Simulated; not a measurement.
HfSO:
```yaml
crystal:
  lattice:
    - [5.64535, 0.00000, 0.00000]
    - [0.00000, 5.64535, 0.00000]
    - [0.00000, 0.00000, 5.64535]
  atoms:
    - { symbol: Hf, position: [0.68004, 0.81996, 0.18004] }
    - { symbol: Hf, position: [0.81996, 0.18004, 0.68004] }
    - { symbol: Hf, position: [0.18004, 0.68004, 0.81996] }
    - { symbol: Hf, position: [0.31996, 0.31996, 0.31996] }
    - { symbol: S, position: [0.91753, 0.41753, 0.08247] }
    - { symbol: S, position: [0.58247, 0.58247, 0.58247] }
    - { symbol: S, position: [0.41753, 0.08247, 0.91753] }
    - { symbol: S, position: [0.08247, 0.91753, 0.41753] }
    - { symbol: O, position: [0.40573, 0.59427, 0.09427] }
    - { symbol: O, position: [0.09427, 0.40573, 0.59427] }
    - { symbol: O, position: [0.90573, 0.90573, 0.90573] }
    - { symbol: O, position: [0.59427, 0.09427, 0.40573] }
```

Relaxed with PBEsol. Special points in fractions of this cell's reciprocal vectors: Γ (0.000, 0.000, 0.000); X (0.000, 0.500, 0.000); M (0.500, 0.500, 0.000); R (0.500, 0.500, 0.500); X1 (0.500, 0.000, 0.000).

Q: List the band energies nearest the valence-band maximum at these points for PBEsol in a plane-wave PAW code.

A: In eV from the valence-band maximum; about four levels below and three above (degenerate sets whole), none deeper than 8.9 eV; points with the same levels are listed once.

| k | below | above |
|---|---|---|
| Γ | -0.67 0.00 0.00 0.00 | 3.65 3.65 3.68 3.68 3.68 |
| X | -0.70 -0.70 -0.43 -0.43 | 3.51 3.51 3.56 3.56 |
| M | -0.91 -0.91 -0.72 -0.72 | 3.35 3.35 3.40 3.40 |
| R | -0.72 -0.72 -0.72 -0.72 | 2.90 2.90 2.90 2.90 |

Space group P2_13. The workflow started from a Materials Project entry (that database holds measured and hypothetical structures alike); the Crystallography Open Database copy checked does not list it. Its standing as an ambient phase is unchecked. The PBEsol relaxation kept the symmetry of its start; whether a distortion lowers the energy is not shown. No spin polarisation was allowed. Scalar-relativistic: spin–orbit coupling is off unless named, which matters more the heavier the elements.

Potentials: the later of the program's two PAW sets.
